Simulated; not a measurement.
Input file for the program:

Input:
```yaml
crystal:
  lattice:
    - [-2.0844405018, 2.0844405018, 4.125042093]
    - [2.0844405018, -2.0844405018, 4.125042093]
    - [2.0844405018, 2.0844405018, -4.125042093]
  atoms:
    - { symbol: Cd, position: [0.0, 0.0, 0.0] }
    - { symbol: Ag, position: [0.75, 0.25, 0.5] }
    - { symbol: Ag, position: [0.25, 0.75, 0.5] }
    - { symbol: Ag, position: [0.5, 0.5, 0.0] }
kpoints:
  mp_grid: { grid: [14, 14, 14] }
  band_path:
    path:
      - [[0.0, 0.0, 0.0], [0.0, 0.0, 0.5], [0.25, 0.25, 0.25], [0.0, 0.5, 0.0], [0.0, 0.0, 0.0], [0.5, 0.5, -0.5], [0.3138354973, 0.6861645027, -0.3138354973]]  # Γ-X-P-N-Γ-M-S
      - [[-0.3138354973, 0.3138354973, 0.3138354973], [0.0, 0.0, 0.0]]  # S_0-Γ
      - [[0.0, 0.0, 0.5], [-0.1276709945, 0.1276709945, 0.5]]  # X-R
      - [[0.5, 0.5, -0.1276709945], [0.5, 0.5, -0.5]]  # G-M
    npoints: 12
hamiltonian:
  xc: r2scan
  pseudopotentials: { kind: paw }
scf:
  n_extra_bands: 8
  convergence: { dr2_threshold: 0.0000000001 }
  occupations: { method: gaussian, width: 0.1 }
checkpoint: { write: metal.run }
output:
  forces: true
  stress: true
  eigenvalues: true
  cutoff_correction: 700 eV
  dos:
    e_range: [-15.0, 12.0]
    de: 0.05
    nscf_kmesh: { grid: [21, 21, 21] }
    projected: { site_lists: { cell: [Ag, Cd] } }
```

Output (shortened):

```
Pseudopotential: Cd, paw, valence charge 20
Pseudopotential: Ag, paw, valence charge 19
Functional definition: r2SCAN
Crystal: 4 atoms, lattice volume = 71.691 Å³
Basis set: ecut = 500 eV, 1831 PW (Γ), exchange–correlation on 160×160×160 points (64 copies of the dense FFT grid, shifted against one another)
Bands: 47, of which v1, the nominal top of the filled ones, is band 39 counted from 1 (38 counted from 0)
Symmetry: 16 space group operations
Space group: I4/mmm (ITA 139), of the structure as read, at distance tolerance 4.2e-5 Å
k-points: 244 of 2744
SCF iter   1: F=—  HF=-31080.236785 eV  |F-HF|=—  |Δ(HF+E_count)|=         —  Δρ=9.86e-3  dr2=6.58e-2  dr2_τ=9.84e-3  ethr=1.77e-3  ⟨swp⟩=5.9  Hψ=37689  notcnv=0  defer=199
preconditioner: auto → Kerker (q_TF=auto, 2.761 Å⁻¹)
SCF iter   2: F=—  HF=-31080.226916 eV  |F-HF|=—  |Δ(HF+E_count)|=   9.87e-3  Δρ=4.96e-3  dr2=1.26e-2  dr2_τ=1.55e-3  ethr=8.54e-5  ⟨swp⟩=2.2  Hψ=17415  notcnv=0  defer=271
SCF iter   3: F=—  HF=-31080.226412 eV  |F-HF|=—  |Δ(HF+E_count)|=   5.04e-4  Δρ=1.68e-3  dr2=1.89e-3  dr2_τ=7.85e-5  ethr=1.64e-5  ⟨swp⟩=1.0  Hψ=10856  notcnv=0  defer=271
SCF iter   4: F=—  HF=-31080.226457 eV  |F-HF|=—  |Δ(HF+E_count)|=   4.51e-5  Δρ=4.29e-4  dr2=7.48e-5  dr2_τ=9.07e-6  ethr=2.45e-6  ⟨swp⟩=2.0  Hψ=14689  notcnv=0  defer=271
SCF iter   5: F=—  HF=-31080.226546 eV  |F-HF|=—  |Δ(HF+E_count)|=   8.94e-5  Δρ=1.00e-4  dr2=8.02e-6  dr2_τ=4.21e-7  ethr=9.72e-8  ⟨swp⟩=2.0  Hψ=19795  notcnv=0  defer=271
SCF iter   6: F=—  HF=-31080.226520 eV  |F-HF|=—  |Δ(HF+E_count)|=   2.56e-5  Δρ=4.69e-5  dr2=1.49e-6  dr2_τ=8.16e-8  ethr=1.04e-8  ⟨swp⟩=2.0  Hψ=15978  notcnv=0  defer=271
SCF iter   7: F=—  HF=-31080.226562 eV  |F-HF|=—  |Δ(HF+E_count)|=   4.14e-5  Δρ=1.76e-5  dr2=1.82e-7  dr2_τ=1.40e-8  ethr=1.93e-9  ⟨swp⟩=2.0  Hψ=16809  notcnv=0  defer=271
SCF iter   8: F=—  HF=-31080.226562 eV  |F-HF|=—  |Δ(HF+E_count)|=   2.37e-7  Δρ=6.18e-6  dr2=2.72e-8  dr2_τ=4.21e-10  ethr=2.37e-10  ⟨swp⟩=2.0  Hψ=16236  notcnv=0  defer=271
SCF iter  11: F=-31080.226562 eV  HF=-31080.226562 eV  |F-HF|=2.91e-11  |Δ(HF+E_count)|=  1.42e-10  Δρ=2.47e-7  dr2=6.61e-11  dr2_τ=2.76e-12  ethr=1.00e-12  ⟨swp⟩=8.9  Hψ=48674  notcnv=0
SCF 1 converged in 11 iterations: F = -31080.226562 eV  dr2 = 6.61e-11
NSCF: frozen V_eff on 112 k-points
NSCF: frozen V_eff on 726 k-points
SCF converged after 11 iterations
Free energy (F): -31080.226562 eV
Harris-Foulkes:  -31080.226562 eV  (|F-HF|=2.91e-11)
Internal energy: -31080.220647 eV  (E = F + TS)
E sigma→0 (E₀):  -31080.223605 eV
Entropy (-TS):   -0.005915 eV (-1.479 meV/atom)
Estimated correction to a cutoff of 700 eV: -0.007599 eV
Fermi energy:    16.889685 eV
--- Per-component energies (eV) ---
  E_band       = -1171.861848
  E_kinetic    = 2089.279012
  E_local      = -9437.582972  (includes V_loc(G=0)·N_el)
  E_nonlocal   = 276.142512
  E_hartree    = 4350.800297
  E_xc         = -704.631215
  E_vxc        = -1036.409077  (∫ρ·V_xc dr)
  E_paw        = -15870.928568  (= ΣΔE_a)
  E_vpaw       = -1839.330132  (= ΣTr[D̂ρ^β])
  E_aug_tail   = 0.000178  (compensation charges beyond the density's cutoff)
  E_vtau       = 74.437672  (kinetic-family band-sum trace: ∫τ·v_τ [+ j·A + Jᵃ·Aᵃ] dr)
  E_ewald      = -11781.207189
  E_core_change = -2.092703  (= ΣΔE_core)
  E_smearing   = -0.005915  (= −TS)
  E_closure    =  0.000000  (closes the sum)
  Σ components = -31080.226562   (vs F -31080.226562, Δ=0.00e0)
  [band-id]    e_kinetic+e_local+e_nonlocal+2·e_hartree+e_vxc+e_vpaw+e_augmentation_tail+e_vtau = -1171.862213   (vs E_band -1171.861848, Δ=-3.65e-4)
--- Forces (eV/Å), atoms counted from 1 ---
  atom   1  Cd     0.00000000     0.00000000     0.00000000
  atom   2  Ag     0.00000000     0.00000000     0.00000000
  atom   3  Ag     0.00000000     0.00000000     0.00000000
  atom   4  Ag     0.00000000     0.00000000     0.00000000
  max |Σ_I F_I| component: 2.17e-18 eV/Å
--- Stress (GPa, compression-positive) ---
        0.003977       0.000000       0.000000
        0.000000       0.003977       0.000000
        0.000000       0.000000      -0.007384
  P = ⅓ Tr σ = 0.0002 GPa (0.002 kbar)
--- Band table (eV; the first three rows and the last of 244) ---
  k-point 0: bands = ["-88.9732", "-78.0126", "-78.0016", "-77.9888", "-49.1106", "-49.1106", "-49.1091", "-40.6659", "-40.6436", "-40.6436", "-40.6283", "-40.6251", "-40.6251", "-40.5710", "-40.5710", "-40.5541", "7.3972", "7.4030", "7.4107", "7.5201", …
  k-point 1: bands = ["-88.9731", "-78.0123", "-78.0018", "-77.9889", "-49.1106", "-49.1106", "-49.1091", "-40.6656", "-40.6437", "-40.6402", "-40.6353", "-40.6254", "-40.6183", "-40.5743", "-40.5709", "-40.5544", "7.4047", "7.4239", "7.4270", "7.5129", …
  k-point 2: bands = ["-88.9731", "-78.0114", "-78.0024", "-77.9891", "-49.1107", "-49.1106", "-49.1091", "-40.6649", "-40.6437", "-40.6434", "-40.6306", "-40.6262", "-40.6104", "-40.5834", "-40.5708", "-40.5551", "7.4185", "7.4718", "7.4769", "7.4916", …
  k-point 243: bands = ["-88.9732", "-78.0104", "-78.0016", "-77.9909", "-49.1107", "-49.1107", "-49.1090", "-40.6619", "-40.6619", "-40.6407", "-40.6276", "-40.5981", "-40.5981", "-40.5806", "-40.5797", "-40.5797", "7.2684", "7.4051", "7.4153", "7.4153", …
```

Cost: roughly 4 core-minutes on shared cores.

The first step of the workflow began from a Materials Project structure, measured or hypothetical; the Crystallography Open Database copy checked does not list it. With Cd and Ag taken as one species the cell is close to the higher symmetry Fm-3m, so it may be an ordered model of a mixed-site phase. Whether it is the stable phase at ambient conditions was not checked. The r²SCAN relaxation kept the symmetry of its start; its stability against distortions is not shown here. No spin polarisation was allowed. Scalar-relativistic: spin–orbit coupling is off unless named, which matters more the heavier the elements.

Potentials: the later of the program's two PAW sets.

The program is a plane-wave DFT code.
